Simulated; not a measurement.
C:
Space group Pm-3n (No. 223); a = 3.795 Å, b = 3.795 Å, c = 3.795 Å, α = 90.00°, β = 90.00°, γ = 90.00°

```json
[
 {"atom": "C", "site": "6c", "symmetry": "-4m.2", "x": "0.0000", "y": "0.5000", "z": "0.2500"},
 {"atom": "C", "site": "2a", "symmetry": "m-3.", "x": "0.0000", "y": "0.0000", "z": "0.0000"}
]
```

Relaxed with LDA.

Decompose the optical modes at the zone centre into irreducible representations, and say which are infrared and Raman allowed.

Point group m-3m: Γ_opt = A2g + Eg + T1g + 2T1u + T2g + 2T2u. Infrared: T1u. Raman: Eg, T2g.

Assign frequencies (DFPT, DFT-LDA with PAW potentials).

A2g 819i, Eg 787i, T1u 709i, T1u 636i, T2u 635i, T1g 513i, T2g 426i, T2u 381i cm⁻¹.

The cell is a constructed one: a structure type filled with these elements; neither database checked (COD, Materials Project) lists it. It is not the phase usual at ambient conditions (space group No. 194, 227). The cell was relaxed with LDA under the symmetry of its start. At this level the phase is dynamically unstable (imaginary phonons). A crystal of weakly bound molecules computed without a dispersion correction: the cell and the soft elastic constants depend strongly on that. As this level gives no gap, phonon frequencies hold no LO–TO term and depend on the k-mesh and smearing (Fermi–Dirac, 0.1 eV here).

Potentials: the earlier of the program's two PAW sets. The files were generated under PBE; for other functionals the program regenerates the frozen cores, and for LDA and PBEsol the local potential too.
